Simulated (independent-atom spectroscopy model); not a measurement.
CsI₄: neutron scattering length density

Material: CsI₄, density 4.332 g/cm³ (from a DFT-relaxed cell). Computed from tabulated neutron scattering lengths and cross sections; absorption goes as the wavelength, and magnetic scattering is left out.

Wavelength 1.798 Å.

| Property | Result |
| --- | --- |
| Scattering length density | 1.08 × 10⁻⁶ Å⁻² |
| Critical q | 0.00737 Å⁻¹ |
| Absorption coefficient | 0.218 cm⁻¹ |
| Incoherent coefficient | 0.00591 cm⁻¹ |
| N × coherent cross section (no crystal structure) | 0.0720 cm⁻¹ |
| 1/e length, absorption and incoherent | 44.6 mm |
| X-ray scattering length density at Cu Kα (rₑNΣf₁, Henke) | 30.5 × 10⁻⁶ Å⁻² |
